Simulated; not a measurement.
Total density of states per atom from plane-wave PAW PBEsol, in 0.25 eV bins, energy from the Fermi level:

| E (eV) | states/eV/atom |
|---|---|
| -7.85 | 0.23 |
| -7.60 | 0.22 |
| -7.35 | 0.21 |
| -7.10 | 0.20 |
| -6.85 | 0.19 |
| -6.60 | 0.18 |
| -6.35 | 0.19 |
| -6.10 | 0.20 |
| -5.85 | 0.22 |
| -5.60 | 0.28 |
| -5.35 | 0.28 |
| -5.10 | 0.30 |
| -4.85 | 0.47 |
| -4.60 | 0.46 |
| -4.35 | 0.34 |
| -4.10 | 0.42 |
| -3.85 | 0.51 |
| -3.60 | 0.66 |
| -3.35 | 0.90 |
| -3.10 | 0.60 |
| -2.85 | 0.43 |
| -2.60 | 0.59 |
| -2.35 | 0.57 |
| -2.10 | 0.45 |
| -1.85 | 0.32 |
| -1.60 | 0.27 |
| -1.35 | 0.22 |
| -1.10 | 0.17 |
| -0.85 | 0.13 |
| -0.60 | 0.08 |
| -0.35 | 0.05 |
| -0.10 | 0.07 |
| 0.15 | 0.12 |
| 0.40 | 0.15 |
| 0.65 | 0.19 |
| 0.90 | 0.23 |
| 1.15 | 0.28 |
| 1.40 | 0.35 |
| 1.65 | 0.45 |
| 1.90 | 0.40 |
| 2.15 | 0.38 |
| 2.40 | 0.38 |
| 2.65 | 0.43 |
| 2.90 | 0.44 |
| 3.15 | 0.43 |
| 3.40 | 0.45 |
| 3.65 | 0.52 |
| 3.90 | 0.58 |
| 4.15 | 0.61 |
| 4.40 | 0.63 |
| 4.65 | 0.62 |

Q: Which compound is it?
A. ZrAg, rock salt
B. SiBCN, R3m (B on 3a, N on 3a, Si on 3a, C on 3a)
C. ZrTa, CsCl type
D. ZrB2, P6/mmm (Zr on 1a, B on 2d)

A: D, ZrB2, P6/mmm (Zr on 1a, B on 2d). Within 0.5 eV of the Fermi level: Zr 4d 72 %, B 2p 25 %. Projections are on Löwdin-orthogonalised atomic valence shells; empty p or d shells of many metals are not among them.

The cell was relaxed with PBEsol under the symmetry of its start. No spin polarisation was allowed. Spin–orbit coupling is left out wherever it is not named.

Potentials: the earlier of the program's two PAW sets. The files were generated under PBE; for other functionals the program regenerates the frozen cores, and for LDA and PBEsol the local potential too.
